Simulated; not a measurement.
What does the program print for the nuclei with this input?

The cell is a computed structure from the Materials Project (it need not be an observed phase).

```yaml
crystal:
  lattice:
    - [4.956229, 0.0, 0.0]
    - [0.0, 8.187798, 0.0]
    - [-2.72395, 0.0, 5.832448]
  atoms:
    - { symbol: K, position: [0.214537, 0.354242, 0.920685] }
    - { symbol: K, position: [0.214537, 0.145758, 0.420685] }
    - { symbol: K, position: [0.785463, 0.854242, 0.579315] }
    - { symbol: K, position: [0.785463, 0.645758, 0.079315] }
    - { symbol: Be, position: [0.302827, 0.509417, 0.503822] }
    - { symbol: Be, position: [0.697173, 0.009417, 0.996178] }
    - { symbol: Be, position: [0.302827, 0.990583, 0.003822] }
    - { symbol: Be, position: [0.697173, 0.490583, 0.496178] }
    - { symbol: O, position: [0.0, 0.5, 0.5] }
    - { symbol: O, position: [0.0, 0.0, 0.0] }
    - { symbol: O, position: [0.389155, 0.958888, 0.796936] }
    - { symbol: O, position: [0.610845, 0.458888, 0.703064] }
    - { symbol: O, position: [0.389155, 0.541112, 0.296936] }
    - { symbol: O, position: [0.610845, 0.041112, 0.203064] }
kpoints:
  mp_grid: { grid: [5, 3, 4] }
scf:
  occupations: { method: fermi_dirac, width: 0.02 }
hamiltonian:
  xc: r2scan
  pseudopotentials: { kind: paw }
output:
  forces: true
  stress: true
  populations: true
  efg:
    quadrupole_moments_barn: { K: 0.0603, Be: 0.05288, O: -0.02558 }
    contact_densities: true
  write_density: true
  write_potential: true
  elf: true
  volumetric_format: npy
```

```sh
dft run input.yaml --threads 1 --pin off --max-ram 2560MiB --backend cpu --events-out ev --progress --plain --runs-dir out
```

Of the output, the block on the nuclei alone is shown; the set-up, the SCF iterations, energies, forces and stress are cut. One atom of each set with nearly equal values is shown.

```
--- PAW observables at the nuclei: V_zz in 10²¹ V/m², potentials from the cell's mean, atoms counted from 1 ---
  atom   1  K  V_zz =    -1.997045   η = 0.3887   by run symmetry: allowed   C_q = -2.9118 MHz
            electrostatic potential = -2062.287180 V   contact ρ = 34723.235600 e/Å³
  atom   5  Be V_zz =    +1.199102   η = 0.1899   by run symmetry: allowed   C_q = +1.5332 MHz
            electrostatic potential = -240.313209 V   contact ρ = 238.193665 e/Å³
  atom   9  O  V_zz =    -4.399590   η = 0.1403   by run symmetry: allowed   C_q = +2.7212 MHz
            electrostatic potential = -619.188793 V   contact ρ = 2149.279555 e/Å³
  atom  11  O  V_zz =    +1.507001   η = 0.4057   by run symmetry: allowed   C_q = -0.9321 MHz
            electrostatic potential = -619.460451 V   contact ρ = 2150.639377 e/Å³
```

The run took 56 s of wall time (56 s of CPU time) and 1.1 GiB at its peak, on 1 thread of AMD EPYC 7R13 Processor (Zen 3) (x86_64; 4 cores open to the job, memory cap 2.5 GiB, no GPU), a shared host with a load of 0.9 a core.

The largest force is 0.3 eV/Å, so the atoms aren't at the calculated equilibrium and relaxing them would move these values.
